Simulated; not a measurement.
This cell of HgS (cinnabar type, space group P3_221) is off equilibrium:

```xyz
6
Lattice="4.1387 0.0000 0.0000 -2.0693 3.5842 0.0000 0.0000 0.0000 9.4079" Properties=species:S:1:pos:R:3 pbc="T T T"
Hg     2.9388     0.0000     6.2719
Hg    -1.4694     2.5451     3.1360
Hg     0.5999     1.0391     0.0000
S      2.0687     0.0000     1.5680
S     -1.0004     1.8255     7.8399
S      1.0350     1.7926     4.7039
```

Method: PBEsol (plane waves to 420 eV, PAW, scalar-relativistic). k mesh 8×8×3 (Γ-centred), Fermi-Dirac smearing 0.05 eV. E stands for the smeared free energy. Stress and pressure are positive under compression. HgS was relaxed with its symmetry unable to fall. Spin-orbit coupling is left out, though Hg is heavy.

### Question
Predict the force on every atom, in eV/Å.

### Answer
| atom | Fx | Fy | Fz |
|---|---|---|---|
| Hg1 | 0.004 | 0.169 | 0.129 |
| Hg2 | -0.004 | -0.004 | 0.000 |
| Hg3 | 0.074 | -0.021 | 0.066 |
| S4 | -0.004 | 0.025 | -0.007 |
| S5 | -0.093 | -0.151 | -0.175 |
| S6 | 0.023 | -0.018 | -0.013 |

### Question
In it atom 5 sits (0.034, 0.034, 0.000) Å away from its relaxed site. What is its energy relative to the relaxed cell?

### Answer
4.2 meV/cell.

(A displaced cell: forces are minus the slopes of the energy, force constants its curvatures, and phonons follow from these.)
